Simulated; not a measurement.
GaAs (zinc blende, space group No. 216) under volume change, PBEsol (plane waves, PAW), scaled uniformly.

```json
[
 {"V (Å³/atom)": "20.617", "E − E(relaxed) (meV/atom)": "47.4", "P (GPa)": "8.13", "gap on the k-mesh (eV)": "1.14"},
 {"V (Å³/atom)": "21.297", "E − E(relaxed) (meV/atom)": "19.8", "P (GPa)": "4.95", "gap on the k-mesh (eV)": "0.89"},
 {"V (Å³/atom)": "21.977", "E − E(relaxed) (meV/atom)": "4.7", "P (GPa)": "2.27", "gap on the k-mesh (eV)": "0.65"},
 {"V (Å³/atom)": "22.656", "E − E(relaxed) (meV/atom)": "0.0", "P (GPa)": "0.00", "gap on the k-mesh (eV)": "0.42"},
 {"V (Å³/atom)": "23.336", "E − E(relaxed) (meV/atom)": "…", "P (GPa)": "…", "gap on the k-mesh (eV)": "…"},
 {"V (Å³/atom)": "24.016", "E − E(relaxed) (meV/atom)": "15.8", "P (GPa)": "-3.53", "gap on the k-mesh (eV)": "0.00"},
 {"V (Å³/atom)": "24.695", "E − E(relaxed) (meV/atom)": "…", "P (GPa)": "…", "gap on the k-mesh (eV)": "…"}
]
```

### Question
What belongs in the gaps?

### Answer

- 24.695, E − E(relaxed) (meV/atom): 33.5
- 24.695, P (GPa): -4.83
- 24.695, gap on the k-mesh (eV): 0.00
- 23.336, E − E(relaxed) (meV/atom): 4.2
- 23.336, P (GPa): -1.91
- 23.336, gap on the k-mesh (eV): 0.21

### Question
What does a third-order Birch–Murnaghan fit give for V₀, B₀ and B′?

### Answer
V₀ = 22.66 Å³/atom, B₀ = 69.0 GPa, B′ = 4.8.

Space group F-43m (zinc blende). The PBEsol relaxation kept the symmetry of its start. Scalar-relativistic: spin–orbit coupling is off unless named, which matters more the heavier the elements.

Potentials: the earlier of the program's two PAW sets. The files were generated under PBE; for other functionals the program regenerates the frozen cores, and for LDA and PBEsol the local potential too.
